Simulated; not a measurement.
With HSE06 in a plane-wave PAW code, GaN in the rock salt structure (Fm-3m) relaxes to a = 4.209 Å. Ga has 6 nearest neighbours from 2.10 Å (octahedral); N has 6 nearest neighbours from 2.10 Å (octahedral).

It is gapped at this level: 1.94 eV (indirect). The valence maximum lies on the K–Γ line, 53 % of the way from K and the conduction minimum at X (3 equivalent valleys).

An equation-of-state fit gives a bulk modulus of 250 GPa. Bader charges are Ga +1.78, N -1.78 e.

This is a known high-pressure phase of the composition, computed here at zero pressure and temperature. Symmetry was held in the HSE06 relaxation; its stability against distortions is not shown here. The structure was reached from a tenorite-type starting cell, which turned into rock salt in a first relaxation with PBEsol; the volume fell by 29 % in all, nearly all of it in that first step. The hybrid was solved on a coarse mesh, the path and, where they were found, the r²SCAN edge points; its band edges are the extreme levels among these. Spin–orbit coupling is left out wherever it is not named.

Potentials: the later of the program's two PAW sets.
